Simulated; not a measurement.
Input file for the program:

Input:
```yaml
crystal:
  lattice:
    - [6.6794351585, 0.0, 0.0]
    - [0.0, 6.6794351585, 0.0]
    - [0.0, 0.0, 6.6794351585]
  atoms:
    - { symbol: Cd, position: [0.5, 0.5, 0.0] }
    - { symbol: Cd, position: [0.0, 0.5, 0.5] }
    - { symbol: Cd, position: [0.0, 0.0, 0.0] }
    - { symbol: Cd, position: [0.5, 0.0, 0.5] }
    - { symbol: Se, position: [0.1024139146, 0.8975860854, 0.3975860854] }
    - { symbol: Se, position: [0.8975860854, 0.1024139146, 0.6024139146] }
    - { symbol: Se, position: [0.3975860854, 0.1024139146, 0.8975860854] }
    - { symbol: Se, position: [0.6024139146, 0.8975860854, 0.1024139146] }
    - { symbol: Se, position: [0.6024139146, 0.6024139146, 0.6024139146] }
    - { symbol: Se, position: [0.3975860854, 0.3975860854, 0.3975860854] }
    - { symbol: Se, position: [0.8975860854, 0.3975860854, 0.1024139146] }
    - { symbol: Se, position: [0.1024139146, 0.6024139146, 0.8975860854] }
kpoints:
  mp_grid: { grid: [4, 4, 4] }
  band_path:
    path:
      - [[0.0, 0.0, 0.0], [0.0, 0.5, 0.0], [0.5, 0.5, 0.0], [0.0, 0.0, 0.0], [0.5, 0.5, 0.5], [0.0, 0.5, 0.0]]  # Γ-X-M-Γ-R-X
      - [[0.5, 0.5, 0.5], [0.5, 0.5, 0.0], [0.5, 0.0, 0.0]]  # R-M-X_1
      - [VBM, CBM]
    npoints: 16
hamiltonian:
  xc: r2scan
  pseudopotentials: { paw: { folder: ./paw }, kind: paw }
scf:
  n_extra_bands: 24
  convergence: { dr2_threshold: 0.0000000001 }
  occupations: { method: fixed }
checkpoint: { write: static.run }
output:
  forces: true
  stress: true
  eigenvalues: true
  cutoff_correction: 700 eV
  dos:
    e_range: [-15.0, 12.0]
    de: 0.05
    nscf_kmesh: { grid: [7, 7, 7] }
    projected: { site_lists: { cell: [Cd, Se] } }
```

Output (shortened):

```
Pseudopotential: Cd, paw, valence charge 20
Pseudopotential: Se, paw, valence charge 16
Functional definition: r2SCAN
Crystal: 12 atoms, lattice volume = 298.002 Å³
Basis set: ecut = 500 eV, 7521 PW (Γ), exchange–correlation on 200×200×200 points (64 copies of the dense FFT grid, shifted against one another)
Bands: 128, of which v1, the nominal top of the filled ones, is band 104 counted from 1 (103 counted from 0)
Symmetry: 24 space group operations
Space group: Pa-3 (ITA 205), of the structure as read, at distance tolerance 6.7e-5 Å
k-points: 11 of 64
SCF iter   1: F=—  HF=-76908.379097 eV  |F-HF|=—  |Δ(HF+E_count)|=         —  Δρ=6.41e-2  dr2=1.45e1  dr2_τ=2.85e-2  ethr=3.10e-3  ⟨swp⟩=4.2  Hψ=4165  notcnv=0  defer=203
preconditioner: auto → Resta (q_TF=auto, 2.570 Å⁻¹)
SCF iter   2: F=—  HF=-76904.069804 eV  |F-HF|=—  |Δ(HF+E_count)|=    4.31e0  Δρ=2.45e-2  dr2=1.75e0  dr2_τ=1.02e-1  ethr=3.10e-3  ⟨swp⟩=3.0  Hψ=2884  notcnv=0  defer=230
SCF iter   3: F=—  HF=-76903.672794 eV  |F-HF|=—  |Δ(HF+E_count)|=   3.97e-1  Δρ=9.22e-3  dr2=1.90e-1  dr2_τ=1.35e-3  ethr=8.41e-4  ⟨swp⟩=3.3  Hψ=1968  notcnv=0  defer=224
SCF iter   4: F=—  HF=-76903.672647 eV  |F-HF|=—  |Δ(HF+E_count)|=   1.48e-4  Δρ=1.56e-3  dr2=8.78e-3  dr2_τ=1.30e-4  ethr=9.12e-5  ⟨swp⟩=2.5  Hψ=1903  notcnv=0  defer=233
SCF iter   5: F=—  HF=-76903.674189 eV  |F-HF|=—  |Δ(HF+E_count)|=   1.54e-3  Δρ=5.24e-4  dr2=7.55e-4  dr2_τ=3.05e-5  ethr=4.22e-6  ⟨swp⟩=2.0  Hψ=2410  notcnv=0  defer=234
SCF iter   6: F=—  HF=-76903.674288 eV  |F-HF|=—  |Δ(HF+E_count)|=   9.89e-5  Δρ=2.04e-4  dr2=1.06e-4  dr2_τ=3.99e-6  ethr=3.63e-7  ⟨swp⟩=2.0  Hψ=2225  notcnv=0  defer=236
SCF iter   7: F=—  HF=-76903.674339 eV  |F-HF|=—  |Δ(HF+E_count)|=   5.01e-5  Δρ=3.79e-5  dr2=3.52e-6  dr2_τ=7.38e-8  ethr=5.10e-8  ⟨swp⟩=2.0  Hψ=1757  notcnv=0  defer=179
SCF iter   8: F=—  HF=-76903.673974 eV  |F-HF|=—  |Δ(HF+E_count)|=   3.64e-4  Δρ=8.81e-6  dr2=1.78e-7  dr2_τ=1.02e-8  ethr=1.69e-9  ⟨swp⟩=2.0  Hψ=2396  notcnv=0  defer=179
SCF iter  10: F=-76903.673974 eV  HF=-76903.673974 eV  |F-HF|=8.73e-11  |Δ(HF+E_count)|=   1.96e-9  Δρ=2.10e-7  dr2=9.31e-11  dr2_τ=2.31e-12  ethr=1.00e-12  ⟨swp⟩=10.4  Hψ=8920  notcnv=0
SCF 1 converged in 10 iterations: F = -76903.673974 eV  dr2 = 9.31e-11
NSCF: frozen V_eff on 24 k-points
NSCF: frozen V_eff on 24 k-points
NSCF: frozen V_eff on 24 k-points
NSCF: frozen V_eff on 24 k-points
NSCF: frozen V_eff on 2 k-points
NSCF: frozen V_eff on 13 k-points
NSCF: frozen V_eff on 13 k-points
NSCF: frozen V_eff on 7 k-points
NSCF: frozen V_eff on 13 k-points
NSCF: frozen V_eff on 4 k-points
NSCF: frozen V_eff on 10 k-points
NSCF: frozen V_eff on 4 k-points
NSCF: frozen V_eff on 10 k-points
NSCF: frozen V_eff on 4 k-points
NSCF: frozen V_eff on 131 k-points
NSCF: frozen V_eff on 24 k-points
SCF converged after 10 iterations
Free energy (F): -76903.673974 eV
Harris-Foulkes:  -76903.673974 eV  (|F-HF|=8.73e-11)
Internal energy: -76903.673974 eV  (E = F + TS)
E sigma→0 (E₀):  -76903.673974 eV
Estimated correction to a cutoff of 700 eV: -0.028519 eV
Fermi energy:    8.894821 eV
--- Per-component energies (eV) ---
  E_band       = -5145.946439
  E_kinetic    = 2647.669430
  E_local      = -34791.845349  (includes V_loc(G=0)·N_el)
  E_nonlocal   = -2341.132661
  E_hartree    = 17405.111009
  E_xc         = -1238.947411
  E_vxc        = -1639.477077  (∫ρ·V_xc dr)
  E_paw        = -33626.916751  (= ΣΔE_a)
  E_vpaw       = -3928.592221  (= ΣTr[D̂ρ^β])
  E_aug_tail   = -0.000007  (compensation charges beyond the density's cutoff)
  E_vtau       = 97.209827  (kinetic-family band-sum trace: ∫τ·v_τ [+ j·A + Jᵃ·Aᵃ] dr)
  E_ewald      = -24941.235095
  E_core_change = -16.377139  (= ΣΔE_core)
  E_smearing   =  0.000000  (= −TS)
  E_closure    = 0.000000  (closes the sum)
  Σ components = -76903.673974   (vs F -76903.673974, Δ=0.00e0)
  [band-id]    e_kinetic+e_local+e_nonlocal+2·e_hartree+e_vxc+e_vpaw+e_augmentation_tail+e_vtau = -5145.946039   (vs E_band -5145.946439, Δ=4.00e-4)
--- Forces (eV/Å), atoms counted from 1 ---
  atom   1  Cd     0.00000000     0.00000000     0.00000000
  atom   2  Cd     0.00000000     0.00000000     0.00000000
  atom   3  Cd     0.00000000     0.00000000     0.00000000
  atom   4  Cd     0.00000000     0.00000000     0.00000000
  atom   5  Se     0.00026557    -0.00026557    -0.00026557
  atom   6  Se    -0.00026557     0.00026557     0.00026557
  atom   7  Se    -0.00026557     0.00026557    -0.00026557
  atom   8  Se     0.00026557    -0.00026557     0.00026557
  atom   9  Se     0.00026557     0.00026557     0.00026557
  atom  10  Se    -0.00026557    -0.00026557    -0.00026557
  atom  11  Se    -0.00026557    -0.00026557     0.00026557
  atom  12  Se     0.00026557     0.00026557    -0.00026557
  max |Σ_I F_I| component: 1.14e-18 eV/Å
--- Stress (GPa, compression-positive) ---
        0.003761       0.000000       0.000000
        0.000000       0.003761       0.000000
        0.000000       0.000000       0.003761
  P = ⅓ Tr σ = 0.0038 GPa (0.038 kbar)
--- Band table (eV; the first three rows and the last of 11) ---
  k-point 0: bands = ["-96.2683", "-96.2681", "-96.2681", "-96.2681", "-56.4246", "-56.4246", "-56.4246", "-56.4246", "-56.4246", "-56.4246", "-56.4246", "-56.4246", "-56.4239", "-56.4239", "-56.4239", "-56.4239", "-40.0326", "-40.0326", "-40.0326", …
  k-point 1: bands = ["-96.2682", "-96.2682", "-96.2682", "-96.2682", "-56.4246", "-56.4246", "-56.4246", "-56.4246", "-56.4246", "-56.4246", "-56.4246", "-56.4246", "-56.4239", "-56.4239", "-56.4239", "-56.4239", "-40.0326", "-40.0326", "-40.0326", …
  k-point 2: bands = ["-96.2683", "-96.2683", "-96.2682", "-96.2682", "-56.4246", "-56.4246", "-56.4246", "-56.4246", "-56.4246", "-56.4246", "-56.4246", "-56.4246", "-56.4239", "-56.4239", "-56.4239", "-56.4239", "-40.0326", "-40.0326", "-40.0325", …
  k-point 10: bands = ["-96.2682", "-96.2682", "-96.2682", "-96.2682", "-56.4246", "-56.4246", "-56.4246", "-56.4246", "-56.4246", "-56.4246", "-56.4246", "-56.4246", "-56.4239", "-56.4239", "-56.4239", "-56.4239", "-40.0325", "-40.0325", "-40.0325", …
```

Cost: roughly 13 core-minutes on shared cores.

The workflow started from a Materials Project entry (that database holds measured and hypothetical structures alike); the Crystallography Open Database copy checked does not list it. Its standing as an ambient phase is unchecked. Symmetry was held in the r²SCAN relaxation; its stability against distortions is not shown here. Scalar-relativistic: spin–orbit coupling is off unless named, which matters more the heavier the elements.

Potentials: the earlier of the program's two PAW sets. The files were generated under PBE; for other functionals the program regenerates the frozen cores, and for LDA and PBEsol the local potential too.

The program is a plane-wave DFT code.
